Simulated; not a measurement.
# Si₂Mo and its competing phases

Theory: DFT PBE, scalar-relativistic, plane waves, PAW. Settings: cutoff 420 eV, Γ-centred meshes spaced at most about 0.3 Å⁻¹, and about 0.25 Å⁻¹ or finer for metals (2π included), Gaussian smearing. No spin polarisation.

Formation energies are uncorrected and refer to the elements' standard structures at the same level.

All energies are static (0 K, no zero-point motion).

The competitors are the elements and 5 reference phases of this chemical system (from databases or known types: Si2Mo, Si2Mo3, Si3Mo5, SiMo, SiMo3), relaxed at the same level; other known phases may be missing.

The candidate was reached from: a relaxed cell, shaken at random and relaxed again.

```
Si Mo
1.0
     1.66489   -4.35828    0.00000
     1.66489    4.35828    0.00000
     0.00000    0.00000    6.14300
Si Mo
4 2
Direct
  0.40461 0.59539 0.97912
  0.59539 0.40461 0.47912
  0.19419 0.80581 0.20714
  0.80581 0.19419 0.70714
  0.91364 0.08636 0.31363
  0.08636 0.91364 0.81363
```

Q: Is it stable, and against what?

A: Not the lowest form: another structure of the same formula lies lower. Its formation energy is -0.205 eV/atom. The lowest competing phase at this composition is this:

| phase | space group | source | share of atoms | ΔE_f (eV/atom) |
| --- | --- | --- | --- | --- |
| Si2Mo | I4/mmm (No. 139) | COD | 1.0000 | -0.494 |

The candidate lies 0.29 eV/atom above this phase. The candidate matches no cell in the subsets of the Crystallography Open Database and the Materials Project at hand. The margin is far too high for a likely synthesis. It holds Si–Si nets (shortest 2.31 Å).
